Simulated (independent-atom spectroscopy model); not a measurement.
**Ion backscattering of Ba₂Zn₃F₁₀**

Material: Ba₂Zn₃F₁₀, density 5.334 g/cm³ (from a DFT-relaxed cell). Simulated ion backscattering from a thin film (Rutherford cross sections with L'Ecuyer screening, mean atomic weights, no energy loss or resonances); ideal resolution, and atoms about as light as the ion give no peak.

Conditions: 2 MeV ⁴He ions, scattering angle 120°.

```
energy (keV)  assignment  relative intensity  kinematic factor  cross section (b/sr)
        1052           F                12.4            0.5258                 0.177
        1664          Zn                43.2            0.8320                  2.05
        1832          Ba               100.0            0.9162                  7.14
```
